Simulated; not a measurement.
BeS:
Space group P6₄22 (No. 181); a = b = 3.423 Å, c = 7.746 Å, α = β = 90.00°, γ = 120.00°

```csv
atom,site,symmetry,x,y,z
Be,3c,222,0.5000,0.0000,0.0000
S,3d,222,0.5000,0.0000,0.5000
```

Relaxed at zero pressure with the unnamed program at the PBEsol level (PAW).

Q: The volume is lowered by 9 % and shape and atoms relax at that volume. What pressure results, and how do the axes share the change?

A: 11.8 GPa; a -3.2 %, b -3.2 %, c -2.9 %; the energy rises by 40 meV/atom.

Q: Give the new structure.

A: 
Space group P6₄22 (No. 181); a = 3.3148 Å, b = 3.3148 Å, c = 7.5178 Å, α = 90.00°, β = 90.00°, γ = 120.00°

```json
[
 {"atom": "Be", "site": "3c", "symmetry": "222", "x": "0.5000", "y": "0.0000", "z": "0.0000"},
 {"atom": "S", "site": "3d", "symmetry": "222", "x": "0.5000", "y": "0.0000", "z": "0.5000"}
]
```

The phase is kept; no other phase was compared at this pressure.

Space group P6_422. The start of the workflow was typed in or built on a structure type; neither database checked (COD, Materials Project) lists it. COD files the formula under space group No. 216, so this cell is another polymorph or a model. Its standing as an ambient phase is unchecked. The PBEsol relaxation kept the symmetry of its start; phonons on a q-mesh show no instability.

Potentials: the earlier of the program's two PAW sets. The files were generated under PBE; for other functionals the program regenerates the frozen cores, and for LDA and PBEsol the local potential too.
